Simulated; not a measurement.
Input:

LaPd3:
```yaml
crystal:
  lattice:
    - [4.23053, 0.00000, 0.00000]
    - [0.00000, 4.23053, 0.00000]
    - [0.00000, 0.00000, 4.23053]
  atoms:
    - { symbol: La, position: [0.00000, 0.00000, 0.00000] }
    - { symbol: Pd, position: [0.00000, 0.50000, 0.50000] }
    - { symbol: Pd, position: [0.50000, 0.00000, 0.50000] }
    - { symbol: Pd, position: [0.50000, 0.50000, 0.00000] }
```

This is the PBE-relaxed structure.

All from plane-wave PAW PBE, unless another level is named. Predict the formation energy from the elements (no fitted shifts).

-0.80 eV/atom.

Give the density of states at the Fermi level.

0.26 states/eV per atom (mean over ±0.08 eV).

Space group Pm-3m (Cu3Au type). The workflow started from an entry of the Crystallography Open Database (COD). Whether it is the stable phase at ambient conditions was not checked. The cell was relaxed with PBE under the symmetry of its start; whether a distortion lowers the energy is not shown. No spin polarisation was allowed. The references are the lowest solids computed at this level, not always the standard phases. Scalar-relativistic: spin–orbit coupling is off unless named, which matters more the heavier the elements.

Potentials: the later of the program's two PAW sets.
